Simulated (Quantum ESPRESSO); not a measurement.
CsTlCl₃, space group Fm-3m (No. 225):

```
CELL_PARAMETERS angstrom
      0.00000     5.58580     5.58580
      5.58580     0.00000     5.58580
      5.58580     5.58580     0.00000
ATOMIC_POSITIONS crystal
  Cs 0.75000 0.75000 0.75000
  Cs 0.25000 0.25000 0.25000
  Tl 0.50000 0.50000 0.50000
  Tl 0.00000 0.00000 0.00000
  Cl 0.76670 0.23330 0.23330
  Cl 0.23330 0.76670 0.76670
  Cl 0.23330 0.76670 0.23330
  Cl 0.76670 0.23330 0.76670
  Cl 0.23330 0.23330 0.76670
  Cl 0.76670 0.76670 0.23330
```
Geometry: a computed entry of the Materials Project; it was not checked against measured cells. It is CsTlCl3 in Fm-3m; whether this form has been observed was not checked. Stability against distortions was not tested. Forces on the atoms reach 0.13 eV/Å at this level.

```csv
site,Wyckoff letter,site symmetry
Cs,c,-43m
Tl1,b,m-3m
Tl2,a,m-3m
Cl,e,4mm
```

Cores are frozen. Against all-electron runs on small test molecules, this scheme's |Vzz| missed by −3 to −9 % on Cl.

### Question
Where does symmetry force the field gradient to vanish or to be axial, and what does PBE PAW (JTH datasets; density from pw.x of a modified build of Quantum ESPRESSO, gradients reconstructed from it by a script) give?

### Answer
```tsv
site	by symmetry	Vzz (a.u.)	η_Q
Cs	vanishes (cubic site)	0	–
Tl1	vanishes (cubic site)	0	–
Tl2	vanishes (cubic site)	0	–
Cl	axial, η = 0 (an axis of order 3 or more)	1.487	0.00
```
